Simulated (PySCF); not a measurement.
# Data sheet of Cl2Sb+ (SMILES [Cl][Sb+][Cl])

| quantity | value | level | conditions |
|---|---|---|---|
| highest occupied level | -17.50 eV | HF/def2-TZVPD, PySCF | [1] |
| highest occupied level | -13.68 eV | PBE/def2-TZVPD, PySCF | [1] |
| highest occupied level | -14.92 eV | PBE0/def2-TZVPD, PySCF | [2] |
| mean static polarisability | 55.2 bohr³ | HF/def2-TZVPD, PySCF | [1] |
| mean static polarisability | 59.1 bohr³ | PBE/def2-TZVPD, PySCF | [1] |
| mean static polarisability | 57.0 bohr³ | PBE0/def2-TZVPD, PySCF | [2] |
| orbital gap | 10.27 eV | HF/def2-TZVPD, PySCF | [1] |
| orbital gap | 2.83 eV | PBE/def2-TZVPD, PySCF | [1] |
| orbital gap | 4.74 eV | PBE0/def2-TZVPD, PySCF | [2] |

[1] gas phase, geometry PBE0-D3(BJ)/def2-TZVP. [2] gas phase, geometry ωB97X-D3(BJ)/def2-TZVP.

Each value carries the errors of the level beside it; levels differ from row to row.
